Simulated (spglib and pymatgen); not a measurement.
A powder of Ga₃Ni₂ is trigonal.

Simulated powder pattern, Mo Kα, λ = 0.71073 Å (kinematic, ideal powder, no thermal factors, no anomalous dispersion; the 18 strongest lines at most, above 1 %, up to 2θ = 45°):

```tsv
2θ (°)	I/Imax (%)
8.38	9.4
11.74	14
14.44	25
20.41	96
20.55	100
22.10	4.5
23.61	2.1
25.10	5.7
27.99	2.8
29.12	34
32.56	5.0
32.74	2.9
35.75	16
35.83	33
36.07	12
39.96	5.4
41.51	8.9
41.80	7.0
```

### Question
What lattice and cell parameters give these lines?

### Answer
Centring P, a = b = 4.0109 Å, c = 4.8649 Å, α = β = 90.00°, γ = 120.00°. Lines: 8.38° (0001), 11.74° (1 0 -1 0), 14.44° (1 0 -1 1)+(0 1 -1 1), 20.41° (1 1 -2 0), 20.55° (0 1 -1 2)+(1 0 -1 2), 22.10° (1 1 -2 1), 23.61° (2 0 -2 0), 25.10° (0 2 -2 1)+(2 0 -2 1), 27.99° (1 0 -1 3)+(0 1 -1 3), 29.12° (2 0 -2 2)+(0 2 -2 2), 32.56° (2 1 -3 1)+(1 2 -3 1), 32.74° (1 1 -2 3), 35.75° (3 0 -3 0), 35.83° (1 2 -3 2)+(2 1 -3 2), 36.07° (1 0 -1 4)+(0 1 -1 4), 39.96° (1 1 -2 4), 41.51° (2 2 -4 0), 41.80° (0 2 -2 4)+(2 0 -2 4). The structure behind the pattern has space group P-3m1 (No. 164); the lines alone need not fix it.

Structure: Materials Project mp-11397, relaxed with DFT. By spglib and pymatgen, symprec 0.01 Å.
